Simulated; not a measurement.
EuMn₂As₂ in space group P-3m1 (No. 164; As on 2d, Eu on 1a, Mn on 2d), the unnamed program at the PBE level (PAW), all energies at zero smearing, with the estimated change up to a 700 eV cutoff added, with one set of potentials and settings (totals compare only within such a set). Cell of 5 atoms (2 As, 1 Eu, 2 Mn): -26279.044 eV.

```json
[
 {"element": "As", "reference phase": "R-3m, 2 atoms in the cell", "E (eV/atom)": "-4856.1377"},
 {"element": "Eu", "reference phase": "Cmcm, 2 atoms in the cell, spin-polarised", "E (eV/atom)": "-8766.4964"},
 {"element": "Mn", "reference phase": "I-43m, 29 atoms in the cell, spin-polarised", "E (eV/atom)": "-3898.8617"}
]
```

Formation energy per atom, worked out: (-26279.044 − 2×(-4856.1377) − 1×(-8766.4964) − 2×(-3898.8617))/5 = -0.510 eV/atom (-49 kJ per mol of atoms), for the ferromagnetic state at 0 K, without zero-point energy or fitted corrections.

The workflow started from an entry of the Crystallography Open Database (COD). Whether it is the stable phase at ambient conditions was not checked. The cell was relaxed with PBE under the symmetry of its start; its stability against distortions is not shown here. Spin order of the final state: ferromagnetic, chosen from 2 collinear starts compared on coarse meshes (ties went to the first, and starts can fall back to one state). Both starts had the two Mn moments parallel (Eu along or against them). Antiparallel Mn neighbours, the order known for this compound, were not tried, so the ground state probably lies lower and the formation energy is probably more negative than given here. The 4f shell is in the valence, and the state reached may lie above the lowest one. The program gave a warning on the electronic state, which may not be the lowest. No Hubbard U is applied. The references are the lowest solids computed at this level, not always the standard phases. Spin–orbit coupling is left out wherever it is not named.

Potentials: the later of the program's two PAW sets.
